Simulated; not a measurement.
A run. Input:

Input:
```yaml
crystal:
  lattice:
    - [1.9261251195, -3.3369229081, 0.0]
    - [1.9261251195, 3.3369229081, 0.0]
    - [0.0, 0.0, 6.342943765]
  atoms:
    - { symbol: Ca, position: [0.8334008857, 0.1665991143, 0.25] }
    - { symbol: Ca, position: [0.1665991143, 0.8334008857, 0.75] }
kpoints:
  mp_grid: { grid: [12, 12, 7] }
  band_path:
    path:
      - [[0.0, 0.0, 0.0], [-0.5, 0.5, 0.0], [-0.3332945626, 0.6667054374, 0.0]]  # Γ-Y-C_0
      - [[0.3332945626, 0.3332945626, 0.0], [0.0, 0.0, 0.0], [0.0, 0.0, 0.5], [0.3332945626, 0.3332945626, 0.5]]  # Σ_0-Γ-Z-A_0
      - [[-0.3332945626, 0.6667054374, 0.5], [-0.5, 0.5, 0.5], [-0.5, 0.5, 0.0]]  # E_0-T-Y
      - [[0.0, 0.0, 0.0], [0.0, 0.5, 0.0], [0.0, 0.5, 0.5], [0.0, 0.0, 0.5], [-0.5, 0.5, 0.5]]  # Γ-S-R-Z-T
    npoints: 10
basis: { xc_grid: 2 }
hamiltonian:
  xc: pbesol
  pseudopotentials: { kind: paw }
scf:
  n_extra_bands: 8
  convergence: { dr2_threshold: 0.0000000001 }
  occupations: { method: gaussian, width: 0.1 }
checkpoint: { write: metal.run }
output:
  forces: true
  stress: true
  eigenvalues: true
  cutoff_correction: 700 eV
  dos:
    e_range: [-15.0, 12.0]
    de: 0.05
    nscf_kmesh: { grid: [19, 19, 10] }
    projected: { site_lists: { cell: [Ca] } }
```

Output (shortened):

```
Pseudopotential: Ca, paw, valence charge 10
Functional definition: PBEsol
Crystal: 2 atoms, lattice volume = 81.536 Å³
Basis set: ecut = 420 eV, 1617 PW (Γ), exchange–correlation on 54×54×90 points (8 copies of the dense FFT grid, shifted against one another)
Bands: 18, of which v1, the nominal top of the filled ones, is band 10 counted from 1 (9 counted from 0)
Symmetry: 8 space group operations
Space group: Cmcm (ITA 63), of the structure as read, at distance tolerance 4.3e-5 Å
k-points: 172 of 1008
SCF iter   1: F=—  HF=-3587.465501 eV  |F-HF|=—  |Δ(HF+E_count)|=         —  Δρ=2.50e-3  dr2=6.90e-3  ethr=1.77e-3  ⟨swp⟩=7.3  Hψ=19883  notcnv=0
preconditioner: auto → Kerker (q_TF=auto, 2.159 Å⁻¹)
SCF iter   2: F=—  HF=-3587.464524 eV  |F-HF|=—  |Δ(HF+E_count)|=   9.76e-4  Δρ=1.36e-3  dr2=2.48e-3  ethr=3.45e-5  ⟨swp⟩=1.0  Hψ=4500  notcnv=0
SCF iter   3: F=—  HF=-3587.463933 eV  |F-HF|=—  |Δ(HF+E_count)|=   5.91e-4  Δρ=3.56e-4  dr2=2.27e-4  ethr=1.24e-5  ⟨swp⟩=2.8  Hψ=4103  notcnv=0
SCF iter   4: F=—  HF=-3587.463879 eV  |F-HF|=—  |Δ(HF+E_count)|=   5.44e-5  Δρ=6.59e-5  dr2=1.74e-6  ethr=1.14e-6  ⟨swp⟩=1.9  Hψ=2927  notcnv=0
SCF iter   5: F=—  HF=-3587.463878 eV  |F-HF|=—  |Δ(HF+E_count)|=   4.41e-7  Δρ=1.24e-5  dr2=1.92e-7  ethr=8.71e-9  ⟨swp⟩=2.0  Hψ=4280  notcnv=0
SCF iter   6: F=—  HF=-3587.463878 eV  |F-HF|=—  |Δ(HF+E_count)|=   3.47e-9  Δρ=2.74e-6  dr2=6.28e-9  ethr=9.61e-10  ⟨swp⟩=1.2  Hψ=2759  notcnv=0
SCF iter   7: F=—  HF=-3587.463878 eV  |F-HF|=—  |Δ(HF+E_count)|=   1.72e-9  Δρ=1.12e-6  dr2=1.00e-9  ethr=3.14e-11  ⟨swp⟩=2.0  Hψ=4030  notcnv=0
SCF iter   8: F=-3587.463878 eV  HF=-3587.463878 eV  |F-HF|=1.36e-11  |Δ(HF+E_count)|=  1.62e-10  Δρ=2.17e-7  dr2=6.23e-11  ethr=1.00e-12  ⟨swp⟩=7.0  Hψ=14712  notcnv=0
SCF 1 converged in 8 iterations: F = -3587.463878 eV  dr2 = 6.23e-11
NSCF: frozen V_eff on 114 k-points
NSCF: frozen V_eff on 600 k-points
SCF converged after 8 iterations
Free energy (F): -3587.463878 eV
Harris-Foulkes:  -3587.463878 eV  (|F-HF|=1.36e-11)
Internal energy: -3587.454291 eV  (E = F + TS)
E sigma→0 (E₀):  -3587.459085 eV
Entropy (-TS):   -0.009587 eV (-4.794 meV/atom)
Estimated correction to a cutoff of 700 eV: -0.000145 eV
Fermi energy:    5.179716 eV
--- Per-component energies (eV) ---
  E_band       = -343.848683
  E_kinetic    = 551.003418
  E_local      = -1677.353505  (includes V_loc(G=0)·N_el)
  E_nonlocal   = 129.465026
  E_hartree    = 559.589866
  E_xc         = -268.585879
  E_vxc        = -336.519952  (∫ρ·V_xc dr)
  E_paw        = -1673.446502  (= ΣΔE_a)
  E_vpaw       = -129.623588  (= ΣTr[D̂ρ^β])
  E_aug_tail   = -0.000011  (compensation charges beyond the density's cutoff)
  E_ewald      = -1208.364292
  E_core_change = 0.237589  (= ΣΔE_core)
  E_smearing   = -0.009587  (= −TS)
  E_closure    =  0.000000  (closes the sum)
  Σ components = -3587.463878   (vs F -3587.463878, Δ=0.00e0)
  [band-id]    e_kinetic+e_local+e_nonlocal+2·e_hartree+e_vxc+e_vpaw+e_augmentation_tail = -343.848880   (vs E_band -343.848683, Δ=-1.97e-4)
--- Forces (eV/Å), atoms counted from 1 ---
  atom   1  Ca     0.00000000     0.00010860     0.00000000
  atom   2  Ca     0.00000000    -0.00010860     0.00000000
  max |Σ_I F_I| component: 0.00e0 eV/Å
--- Stress (GPa, compression-positive) ---
        0.001287       0.000000       0.000000
        0.000000      -0.001332       0.000000
        0.000000       0.000000      -0.000067
  P = ⅓ Tr σ =  0.0000 GPa ( 0.000 kbar)
--- Band table (eV; the first three rows and the last of 172) ---
  k-point 0: bands = ["-36.6444", "-36.6286", "-17.7854", "-17.6569", "-17.6568", "-17.6359", "-17.6359", "-17.6292", "1.0211", "4.0663", "4.9501", "7.4386", "7.4808", "7.4832", "7.7981", "7.7992", "8.2293", "8.2311"]
  k-point 1: bands = ["-36.6436", "-36.6294", "-17.7778", "-17.6559", "-17.6558", "-17.6370", "-17.6370", "-17.6370", "1.1100", "3.6596", "5.2984", "7.3526", "7.4560", "7.4582", "7.7488", "7.7499", "8.3211", "8.3230"]
  k-point 2: bands = ["-36.6414", "-36.6316", "-17.7564", "-17.6591", "-17.6530", "-17.6529", "-17.6399", "-17.6399", "1.3721", "2.9947", "5.8204", "7.1096", "7.4261", "7.4280", "7.6349", "7.6361", "8.5381", "8.5399"]
  k-point 171: bands = ["-36.6258", "-36.6247", "-17.7910", "-17.7849", "-17.6801", "-17.6781", "-17.6724", "-17.6678", "4.3725", "4.4763", "5.2524", "5.3378", "6.5160", "6.7179", "7.9219", "8.2968", "9.2615", "9.3137"]
```

Cost: about 50 core-seconds (a rough figure) on shared cores.

Space group P6_3/mmc (hcp (Mg type)). The first step of the workflow began from a Materials Project structure, measured or hypothetical; the Crystallography Open Database files this formula in space group No. 194, but the cells were not matched. It is not the phase usual at ambient conditions (space group No. 225). The PBEsol relaxation kept the symmetry of its start; whether a distortion lowers the energy is not shown. Point labels and valley counts follow the cell and symmetry of the run, lower than the named group.

Potentials: the later of the program's two PAW sets.

The program is a plane-wave DFT code.
